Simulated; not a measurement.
**Question.** Each is relaxed and computed with plane-wave PAW PBEsol. Which is the only metal?
(A) SnC, wurtzite
(B) SiGeC2, P-4m2 (Si on 1a, C on 2g, Ge on 1c)
(C) RuC, CsCl type
(D) SiBCN, P3m1 (B on 1b, Si on 1c, C on 1b, N on 1c)

**Answer.** C, RuC, CsCl type. RuC: metal; SiGeC2: gap 1.38 eV (indirect); SnC: gap 0.96 eV (direct); SiBCN: gap 2.40 eV (indirect). Constructed cells (a structure type filled with these elements, in neither database checked): RuC, CsCl type. Typed or built starts, not in the databases checked: SiGeC2, P-4m2 (Si on 1a, C on 2g, Ge on 1c); SnC, wurtzite; SiBCN, P3m1 (B on 1b, Si on 1c, C on 1b, N on 1c). Unstable at this level: RuC, CsCl type. All cells were relaxed under the symmetry of their starts (and spin orders); stability against distortions was not tested throughout. Rows with no word on spin ran without spin polarisation. Spin–orbit coupling is left out wherever it is not named.

Potentials: the earlier of the program's two PAW sets. The files were generated under PBE; for other functionals the program regenerates the frozen cores, and for LDA and PBEsol the local potential too.
